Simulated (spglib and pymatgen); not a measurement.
Space group I-4 (No. 82); a = b = 6.033 Å, c = 11.905 Å, α = β = γ = 90.00°

| atom | site | symmetry | x | y | z |
|---|---|---|---|---|---|
| Al | 2d | -4.. | 0.5000 | 0.0000 | 0.2500 |
| Al | 2b | -4.. | 0.0000 | 0.0000 | 0.5000 |
| Zn | 2a | -4.. | 0.0000 | 0.0000 | 0.0000 |
| Te | 8g | 1 | 0.2408 | 0.2638 | 0.1319 |

All Te atoms are moved by 0.15 Å along [111], the rest is kept.

Problem. What space group results, and how do the sites split?

Solution. Triclinic, point group 1 (order 1, from 4), Pearson symbol aP7. Sites in one of the equivalent settings:

Space group P1 (No. 1); a = b = 6.0327 Å, c = 7.3233 Å, α = β = 114.32°, γ = 90.00°

| atom | site | symmetry | x | y | z |
|---|---|---|---|---|---|
| Al | 1a | 1 | 0.7500 | 0.2500 | 0.5000 |
| Al | 1a | 1 | 0.5000 | 0.5000 | 0.0000 |
| Zn | 1a | 1 | 0.0000 | 0.0000 | 0.0000 |
| Te | 1a | 1 | 0.6043 | 0.1089 | 0.7567 |
| Te | 1a | 1 | 0.3727 | 0.3957 | 0.2843 |
| Te | 1a | 1 | 0.1319 | 0.6273 | 0.7567 |
| Te | 1a | 1 | 0.8911 | 0.8681 | 0.2843 |

Structure: Materials Project mp-7908, relaxed with DFT. Analysis: spglib and pymatgen, 0.01 Å.
